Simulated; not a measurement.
Re:
```xyz
3
Lattice="1.3780 0.7956 6.6743 -1.3780 0.7956 6.6743 0.0000 -1.5912 6.6743" Properties=species:S:1:pos:R:3 pbc="T T T"
Re     0.0000     0.0000     0.0000
Re     0.0000     0.0000     4.4517
Re     0.0000     0.0000    15.5711
```

Relaxed with r²SCAN+D4. Special points in fractions of this cell's reciprocal vectors: Γ (0.000, 0.000, 0.000); T (0.500, 0.500, 0.500); H2 (0.824, 0.176, 0.500); H0 (0.500, -0.176, 0.176); L (0.500, 0.000, 0.000); S0 (0.338, -0.338, 0.000); S2 (0.662, 0.000, 0.338); F (0.500, 0.000, 0.500).

Question: List the band energies nearest the Fermi level at these points for DFT-r²SCAN+D4 with PAW potentials.

Answer: In eV from the Fermi level; about four levels below and three above (degenerate sets whole), none deeper than 8.9 eV; points with the same levels are listed once.

| k | below | above |
|---|---|---|
| Γ | -1.60 -1.60 -1.22 -1.22 | 0.65 0.65 2.75 2.75 |
| T | -1.68 -1.68 -1.27 -1.27 | 0.44 1.21 1.21 |
| H2 | -2.44 -2.30 -2.28 -0.18 | 0.30 2.02 3.29 |
| L | -2.18 -2.10 -1.71 -0.34 | 1.80 1.99 2.04 |
| S0 | -2.42 -2.36 -2.32 -0.16 | 0.31 2.03 3.28 |
| F | -1.11 -1.02 -0.92 -0.71 | 1.48 4.13 4.28 |

Space group R-3m (9R (Sm type)). The first step of the workflow began from a Materials Project structure, measured or hypothetical; the Crystallography Open Database copy checked does not list it. It is not the phase usual at ambient conditions (space group No. 194). Symmetry was held in the r²SCAN+D4 relaxation; whether a distortion lowers the energy is not shown. No spin polarisation was allowed. The pairwise dispersion correction was not fitted to metals. Scalar-relativistic: spin–orbit coupling is off unless named, which matters more the heavier the elements.

Potentials: the later of the program's two PAW sets.
